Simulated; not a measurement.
TiS2 (CdI2 type, P-3m1) under volume change, PBE+D3(BJ) (plane waves, PAW), shape and atoms relaxed at each volume.

| V (Å³/atom) | E − E(relaxed) (meV/atom) | P (GPa) |
|---|---|---|
| 16.385 | 24.7 | 5.53 |
| 16.925 | 10.0 | 3.25 |
| 17.465 | 2.3 | 1.41 |
| 18.006 | 0.0 | 0.01 |
| 18.546 | [?] | [?] |
| 19.086 | [?] | [?] |
| 19.626 | 12.7 | -2.11 |

Question: Some entries are withheld; supply them.

Answer: 
- 19.086, E − E(relaxed) (meV/atom): 6.3
- 19.086, P (GPa): -1.65
- 18.546, E − E(relaxed) (meV/atom): 1.8
- 18.546, P (GPa): -1.00

Question: What does a third-order Birch–Murnaghan fit give for V₀, B₀ and B′?

Answer: V₀ = 18.02 Å³/atom, B₀ = 38.2 GPa, B′ = 9.4.

The cell was relaxed with PBE+D3(BJ) under the symmetry of its start. No spin polarisation was allowed.

Potentials: the earlier of the program's two PAW sets.
